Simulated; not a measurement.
The relaxed structure here is a generated cell of AlFe: the first start was made by placing the elements on the sites of a structure type, and the end was not matched to a known phase here, so it may be hypothetical. Known forms of AlFe include space group No. 221.

A relaxed structure of AlFe. Space group Pnma (No. 62). Level of theory: PBE (plane waves to 420 eV, PAW, scalar-relativistic).

```cif
data_Al4Fe4
_chemical_formula_sum 'Al4 Fe4'
_space_group_name_H-M_alt 'Pnma'
_space_group_IT_number 62
_space_group_name_Hall '-P 2ac 2n'
_cell_length_a 6.12004
_cell_length_b 2.65968
_cell_length_c 6.62907
_cell_angle_alpha 90.000
_cell_angle_beta 90.000
_cell_angle_gamma 90.000
loop_
_atom_site_label
_atom_site_type_symbol
_atom_site_symmetry_multiplicity
_atom_site_Wyckoff_symbol
_atom_site_fract_x
_atom_site_fract_y
_atom_site_fract_z
_atom_site_occupancy
Al1 Al 4 c 0.01948 0.25000 0.17991 1
Fe1 Fe 4 c 0.15936 0.25000 0.54375 1
```

| Item | Result |
|---|---|
| Volume per atom | 13.49 Å³ |
| Band gap | no gap (metallic) |
| Density of states at the Fermi level | about 0.84 states/eV/atom (0.05 eV Fermi–Dirac broadening, 8×17×7 k-mesh) |
| Magnetic moment | net 0.75 μB/atom, ferromagnetic |
| Shortest distances | Fe–Fe 2.43 Å; Al–Fe 2.51 Å; Al–Al 2.66 Å |
| k-mesh | 8×17×7 |

Spin state reached: ferromagnetic (net 0.75 μB/atom), from parallel starting moments; other spin orders were not run from this start.

The run could not lose the symmetry of its start, so the end can be a saddle point.
